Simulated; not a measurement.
GeS:
```cif
data_Ge4S4
_chemical_formula_sum 'Ge4 S4'
_space_group_name_H-M_alt 'Pnma'
_space_group_IT_number 62
_space_group_name_Hall '-P 2ac 2n'
_cell_length_a 8.33496
_cell_length_b 3.58876
_cell_length_c 5.85307
_cell_angle_alpha 90.000
_cell_angle_beta 90.000
_cell_angle_gamma 90.000
loop_
_atom_site_label
_atom_site_type_symbol
_atom_site_symmetry_multiplicity
_atom_site_Wyckoff_symbol
_atom_site_fract_x
_atom_site_fract_y
_atom_site_fract_z
_atom_site_occupancy
Ge1 Ge 4 c 0.01646 0.25000 0.74484 1
S1 S 4 c 0.33109 0.25000 0.41884 1
```

Relaxed with r²SCAN.

Decompose the optical modes at the zone centre into irreducible representations, and say which are infrared and Raman allowed.

Point group mmm: Γ_opt = 4Ag + 2Au + 2B1g + 3B1u + 4B2g + B2u + 2B3g + 3B3u. Infrared: B1u, B2u, B3u. Raman: Ag, B1g, B2g, B3g.

Assign frequencies (DFPT, plane-wave PAW r²SCAN; without the LO–TO term).

B3u 42, Ag 45, Au 53, B1u 67, B2g 80, B1g 97, B3g 100, Ag 150, B2g 152, B3u 216, B2u 217, B1u 219, Ag 224, Au 229, B2g 231, B1g 232, B3g 234, B3u 305, Ag 313, B1u 316, B2g 320 cm⁻¹.

Subscripts of B labels follow the axes of the standard setting.

Symmetry was held in the r²SCAN relaxation. The volume moved by 57 % from the start of the relaxation.

Potentials: the later of the program's two PAW sets.
